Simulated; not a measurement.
**Two states of FeAs**

```
CELL_PARAMETERS angstrom
2.57665 5.15329 2.57665
2.57665 0.00000 2.57665
-2.57665 0.00000 2.57665
ATOMIC_POSITIONS crystal
Fe 0.00000 0.00000 0.00000
Fe 0.50000 0.00000 0.50000
As 0.00000 0.50000 0.50000
As 0.50000 0.50000 0.00000
```

The numbers come from plane-wave PAW DFT: r2SCAN, 500 eV, 6×6×6 Γ-centred k points, fermi-dirac occupations (width 0.1 eV). Nothing was relaxed.

State A: Fe1 up, Fe2 down (collinear spin). State B: Fe1 up, Fe2 up (collinear spin).

Problem. Compare the two self-consistent states.

Solution. State A is lower by 27.4 meV an atom at zero smearing; in free energy at this smearing B lies +25.0 meV an atom from A.

```json
{"state": "A", "free energy (meV/atom)": "0.0", "largest moment in a small sphere (μB)": "3.10", "net moment (μB/cell)": "0.00", "gap on mesh (eV)": "metal", "pressure (GPa)": "-4.9", "largest force (eV/Å)": "0.00"}
{"state": "B", "free energy (meV/atom)": "25.0", "largest moment in a small sphere (μB)": "3.13", "net moment (μB/cell)": "6.29", "gap on mesh (eV)": "metal", "pressure (GPa)": "-4.4", "largest force (eV/Å)": "0.00"}
```

Origin: a known structure type with other elements, at an estimated volume, so it need not be a known compound. Caveats: the k mesh is coarse if the cell is a metal.

Of two timed runs behind this (inputs of 4 atoms), the shorter took 4.7 min of wall time and the longer 4.9 min, on one thread (processor not recorded). The program was a development build.
